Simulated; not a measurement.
Input:

Input:
```yaml
crystal:
  lattice:
    - [4.0203936808, 0.0, 0.0]
    - [0.0, 4.0203936808, 0.0]
    - [0.0, 0.0, 4.0203936808]
  atoms:
    - { symbol: Sc, position: [0.0, 0.0, 0.0] }
    - { symbol: F, position: [0.5, 0.0, 0.0] }
    - { symbol: F, position: [0.0, 0.5, 0.0] }
    - { symbol: F, position: [0.0, 0.0, 0.5] }
kpoints:
  mp_grid: { grid: [7, 7, 7] }
hamiltonian:
  xc: pbesol
  pseudopotentials: { kind: paw }
scf:
  occupations: { method: fixed }
dielectric: {}
```

Output (shortened):

```
Pseudopotential: Sc, paw, valence charge 11
Pseudopotential: F, paw, valence charge 7
Functional definition: PBEsol
Crystal: 4 atoms, lattice volume = 64.984 Å³
Basis set: ecut = 420 eV, 1309 PW (Γ), exchange–correlation on 54×54×54 points (8 copies of the dense FFT grid, shifted against one another)
Bands: 20, of which v1, the nominal top of the filled ones, is band 16 counted from 1 (15 counted from 0)
Symmetry: 48 space group operations
k-points: 40 of 343 (irreducible under 8 space group operations, time reversal used)
SCF iter   1: F=—  HF=-4520.211730 eV  |F-HF|=—  |Δ(HF+E_count)|=         —  Δρ=1.27e-2  dr2=6.42e-2  ethr=1.77e-3  ⟨swp⟩=3.4  Hψ=3299  notcnv=0  defer=45
preconditioner: auto → Resta (q_TF=auto, 2.424 Å⁻¹)
SCF iter   2: F=—  HF=-4520.194910 eV  |F-HF|=—  |Δ(HF+E_count)|=   1.68e-2  Δρ=3.13e-3  dr2=3.43e-3  ethr=2.01e-4  ⟨swp⟩=2.0  Hψ=1577  notcnv=0  defer=64
SCF iter   3: F=—  HF=-4520.194035 eV  |F-HF|=—  |Δ(HF+E_count)|=   8.75e-4  Δρ=8.10e-4  dr2=2.66e-4  ethr=1.07e-5  ⟨swp⟩=2.0  Hψ=1258  notcnv=0  defer=68
SCF iter   4: F=—  HF=-4520.194070 eV  |F-HF|=—  |Δ(HF+E_count)|=   3.52e-5  Δρ=1.71e-4  dr2=1.54e-5  ethr=8.33e-7  ⟨swp⟩=2.0  Hψ=1530  notcnv=0  defer=70
SCF iter   5: F=—  HF=-4520.194081 eV  |F-HF|=—  |Δ(HF+E_count)|=   1.05e-5  Δρ=2.96e-5  dr2=4.92e-7  ethr=4.81e-8  ⟨swp⟩=2.4  Hψ=1226  notcnv=0
SCF iter   6: F=—  HF=-4520.194081 eV  |F-HF|=—  |Δ(HF+E_count)|=   4.94e-7  Δρ=7.16e-6  dr2=7.08e-8  ethr=1.54e-9  ⟨swp⟩=2.0  Hψ=1277  notcnv=0
SCF iter   7: F=—  HF=-4520.194081 eV  |F-HF|=—  |Δ(HF+E_count)|=   6.85e-8  Δρ=1.55e-6  dr2=2.66e-9  ethr=2.21e-10  ⟨swp⟩=2.3  Hψ=1282  notcnv=0
SCF iter   8: F=-4520.194081 eV  HF=-4520.194081 eV  |F-HF|=8.55e-11  |Δ(HF+E_count)|=   3.16e-9  Δρ=2.64e-7  dr2=5.41e-11  ethr=1.00e-12  ⟨swp⟩=2.3  Hψ=3129  notcnv=0
SCF 1 converged in 8 iterations: F = -4520.194081 eV  dr2 = 5.41e-11
NSCF: frozen V_eff on 5 k-points
DFPT response loops at Γ: preconditioner auto → none (the input reference at scf.mixing.eps_inf says where Resta's filter doesn't serve); β = 0.50 …
SCF converged after 8 iterations
Free energy (F): -4520.194081 eV
Harris-Foulkes:  -4520.194081 eV  (|F-HF|=8.55e-11)
Internal energy: -4520.194081 eV  (E = F + TS)
E sigma→0 (E₀):  -4520.194081 eV
Fermi energy:    -0.370399 eV
--- Per-component energies (eV) ---
  E_band       = -391.554980
  E_kinetic    = 880.255568
  E_local      = -3374.812772  (includes V_loc(G=0)·N_el)
  E_nonlocal   = 299.259591
  E_hartree    = 1273.940028
  E_xc         = -340.058207
  E_vxc        = -433.781029  (∫ρ·V_xc dr)
  E_paw        = -1511.235153  (= ΣΔE_a)
  E_vpaw       = -310.362580  (= ΣTr[D̂ρ^β])
  E_aug_tail   = 0.006215  (compensation charges beyond the density's cutoff)
  E_ewald      = -1747.805705
  E_core_change = 0.256353  (= ΣΔE_core)
  E_smearing   =  0.000000  (= −TS)
  E_closure    = 0.000000  (closes the sum)
  Σ components = -4520.194081   (vs F -4520.194081, Δ=0.00e0)
  [band-id]    e_kinetic+e_local+e_nonlocal+2·e_hartree+e_vxc+e_vpaw+e_augmentation_tail = -391.554951   (vs E_band -391.554980, Δ=2.97e-5)
--- Band table (eV; the first three rows and the last of 40) ---
  k-point 0: bands = ["-46.0668", "-24.8396", "-24.8396", "-24.8396", "-20.2675", "-20.0031", "-20.0031", "-2.0660", "-2.0660", "-2.0660", "-0.9156", "-0.9156", "-0.9156", "-0.8684", "-0.8684", "-0.8684", "5.9232", "5.9232", "5.9232", "7.5824"]
  k-point 1: bands = ["-46.0660", "-24.9293", "-24.8388", "-24.8388", "-20.2205", "-20.0021", "-19.8797", "-2.2733", "-2.0423", "-2.0423", "-1.0846", "-0.9995", "-0.9995", "-0.9379", "-0.8813", "-0.8813", "5.9304", "6.0910", "6.0910", "7.5948"]
  k-point 2: bands = ["-46.0640", "-25.1140", "-24.8370", "-24.8370", "-20.1852", "-19.9999", "-19.5425", "-2.8363", "-1.9729", "-1.9729", "-1.3900", "-1.2254", "-1.2254", "-0.9880", "-0.8803", "-0.8803", "5.9467", "6.4657", "6.4657", "7.6062"]
  k-point 39: bands = ["-46.0538", "-25.2390", "-25.2384", "-25.2384", "-19.2617", "-19.2482", "-19.2482", "-3.3592", "-3.2666", "-3.2666", "-2.5268", "-2.5074", "-2.5074", "-0.3876", "-0.3876", "-0.3704", "7.4377", "7.4473", "7.4473", "10.2516"]
--- Dielectric response (ions clamped): 1 representative field direction + reference, on 40 of 343 k-points (Σ response iterations 7) ---
  ε∞ (high-frequency dielectric tensor):
        2.253868     0.000000     0.000000
        0.000000     2.253868     0.000000
        0.000000     0.000000     2.253868
  Born effective charges Z* (e; rows j = field, columns β = displacement):
    site 0:
         3.98377    0.00000    0.00000
         0.00000    3.98377    0.00000
         0.00000    0.00000    3.98377
    site 1:
        -2.70349    0.00000    0.00000
         0.00000   -0.64014    0.00000
         0.00000    0.00000   -0.64014
    site 2:
        -0.64014    0.00000    0.00000
         0.00000   -2.70349    0.00000
         0.00000    0.00000   -0.64014
    site 3:
        -0.64014    0.00000    0.00000
         0.00000   -0.64014    0.00000
         0.00000    0.00000   -2.70349
  Z* charge neutrality: 8.132e-5 e pre-enforcement
  k-mesh period / interband length: 28.1 Å / 1.09 Å = 25.79 at k = (0.0000, 0.0000, 0.0000), direct gap 6.792 eV — 14 or more, which is no proof of convergence
```

Cost: about 8 core-seconds (a rough figure) on shared cores.

Space group Pm-3m (ReO3 type). The workflow started from an entry of the Crystallography Open Database (COD, 300 K), which files this formula under 4 space groups. Whether it is the stable phase at ambient conditions was not checked. The cell was relaxed with PBEsol under the symmetry of its start; its stability against distortions is not shown here. The run is not spin-polarised.

Potentials: the later of the program's two PAW sets.

The program is a plane-wave DFT code.
